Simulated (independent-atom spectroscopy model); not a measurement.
## X-ray reflectivity of CdTe / Pd / Ni / GaN

Simulated: specular X-ray reflectivity by Parratt recursion with Névot-Croce roughness and Henke factors; no beam divergence or background; θ is the grazing angle of incidence, not 2θ. Photon energy 6930.3 eV; layers from the top.

```tsv
layer	density (g/cm³)	thickness (nm)	roughness of its top (nm)
CdTe	5.18	2.22	0.63
Pd	10.5	31.9	0.57
Ni	8.65	2.36	0.39
GaN	6.15	substrate	0.79
```

(θ (°), log₁₀ R): (0.080, -0.02), (0.110, -0.03), (0.140, -0.04), (0.170, -0.04), (0.200, -0.05), (0.230, -0.06), (0.260, -0.07), (0.290, -0.09), (0.320, -0.10), (0.350, -0.12), (0.380, -0.14), (0.410, -0.16), (0.440, -0.20), (0.470, -0.27), (0.500, -0.41), (0.530, -0.69), (0.560, -0.93), (0.590, -1.25), (0.620, -1.35), (0.650, -1.55), (0.680, -1.86), (0.710, -1.89), (0.740, -2.00), (0.770, -2.30), (0.800, -2.48), (0.830, -2.49), (0.860, -2.64), (0.890, -2.91), (0.920, -3.09), (0.950, -3.16), (0.980, -3.34), (1.010, -3.56), (1.040, -3.70), (1.070, -3.88), (1.100, -4.23), (1.130, -4.55), (1.160, -4.40), (1.190, -4.24), (1.220, -4.26), (1.250, -4.56)

The reflectivity stays below one half from 0.5° on. Away from its ends the grid shows 1 minimum deeper than 0.02 in log₁₀ R, and log₁₀ R is -4.6 at 1.25°.
